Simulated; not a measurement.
Starting cell, SnTe (rock salt):

```
SnTe
1.0
    0.00000     3.18559     3.18559
    3.18559     0.00000     3.18559
    3.18559     3.18559     0.00000
Te Sn
1 1
Direct
  0.00000   0.00000   0.00000
  0.50000   0.50000   0.50000
```

In each cell atom 2 (Sn, nearest neighbour Te at 3.186 Å; its periodic images, 4.5 Å or more away, move with it) moves by s·(0.577, 0.577, 0.577) (along Cartesian [111]), the rest being held.

These are r2SCAN (plane waves to 500 eV, PAW, scalar-relativistic) values and carry that method's errors. k mesh 10×10×10 (Γ-centred), Fermi-Dirac smearing 0.05 eV. E stands for the smeared free energy. SnTe was relaxed with its symmetry unable to fall. Spin-orbit coupling is left out, though Te is heavy. The PAW data are the program's earlier set. ΔE is measured from the undisplaced structure.

Successive frames, forces in eV/Å:

| frame | ΔE (meV/cell) | F on Te1 | F on Sn2 |
|---|---|---|---|
| s = 0.192 Å | -3.8 | (0.009, 0.009, 0.009) | (-0.009, -0.009, -0.009) |
| s = 0.384 Å | 33.5 | (0.253, 0.253, 0.253) | (-0.253, -0.253, -0.253) |
| s = 0.576 Å | 183.2 | (0.662, 0.662, 0.662) | (-0.662, -0.662, -0.662) |

Question: What are the energy and the forces in the next frame, s = 0.768 Å?

Answer: ΔE (meV/cell) = 475.2.

| atom | Fx | Fy | Fz |
|---|---|---|---|
| Te1 | 1.082 | 1.082 | 1.082 |
| Sn2 | -1.082 | -1.082 | -1.082 |

(A displaced cell: forces are minus the slopes of the energy, force constants its curvatures, and phonons follow from these.)
